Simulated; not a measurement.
RuC:
Space group Pm-3m (No. 221); a = 2.6333 Å, b = 2.6333 Å, c = 2.6333 Å, α = 90.00°, β = 90.00°, γ = 90.00°

```tsv
atom	site	symmetry	x	y	z
Ru	1a	m-3m	0.0000	0.0000	0.0000
C	1b	m-3m	0.5000	0.5000	0.5000
```

Relaxed with PBEsol.

Problem. Decompose the optical modes at the zone centre into irreducible representations, and say which are infrared and Raman allowed.

Solution. Point group m-3m: Γ_opt = T1u. Infrared: T1u. Raman: none.

Problem. Assign frequencies (DFPT, the unnamed program at the PBEsol level (PAW)).

Solution. T1u 292i cm⁻¹.

A made-up cell: these elements were put on the sites of a structure type; neither database checked (COD, Materials Project) lists it. Whether it is the stable phase at ambient conditions was not checked. Symmetry was held in the PBEsol relaxation. At this level the phase is dynamically unstable (imaginary phonons). The run is not spin-polarised. As this level gives no gap, phonon frequencies hold no LO–TO term and depend on the k-mesh and smearing (Fermi–Dirac, 0.1 eV here).

Potentials: the earlier of the program's two PAW sets. The files were generated under PBE; for other functionals the program regenerates the frozen cores, and for LDA and PBEsol the local potential too.
